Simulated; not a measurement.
# Zn2InO: balancing the decomposition

Method: DFT PBE, scalar-relativistic, plane waves, PAW. All cells share a 420 eV cutoff and Γ-centred k meshes spaced at most about 0.3 Å⁻¹ (about 0.25 or finer for metals, 2π included). No spin polarisation.

Formation energies are uncorrected and refer to the elements' standard structures at the same level (O₂ as a molecule).

Temperature and zero-point effects are left out. In Zn2InO P-6m2 an odd number of electrons in the primitive cell allows no gap without spin; a larger cell or a magnetic state could open one.

A trial structure of Zn2InO (reached from: BiPt2Pb type (P-6m2); relaxed: space group P-6m2 (No. 187), a = 3.175 Å, c = 7.151 Å) has a formation energy of -0.408 eV/atom. At its composition the lowest mixture among the elements and 9 reference phases computed alike (others may be missing) consists of these:

```json
{"phase": "Zn (solid)", "source": "element", "ΔE_f (eV/atom)": "-0.004"}
{"phase": "In (solid)", "source": "element", "ΔE_f (eV/atom)": "-0.002"}
{"phase": "ZnO (P6_3mc)", "source": "Materials Project", "ΔE_f (eV/atom)": "-1.424"}
```

The lowest database cells of Zn (-0.004) and In (-0.002) lie slightly below the reference, hence the non-zero entries.

**Question.** Write the balanced decomposition and find its energy per atom, per formula unit and per mole of formula units.

**Answer.** Balancing Zn, In and O gives Zn2InO → Zn + In + ZnO. The left side holds 4 atoms, and the products take 1/4 (Zn), 1/4 (In) and 2/4 (ZnO) of them. The mixture therefore lies at 1/4 × (-0.004) + 1/4 × (-0.002) + 2/4 × (-1.424) = -0.714 eV/atom. The reaction energy is -0.714 − (-0.408) = -0.306 eV/atom. Times 4 atoms that is -1.224 eV per Zn2InO, and times 96.485 it is -118 kJ per mole of Zn2InO. Decomposition is downhill, so the trial structure is unstable against this mixture.
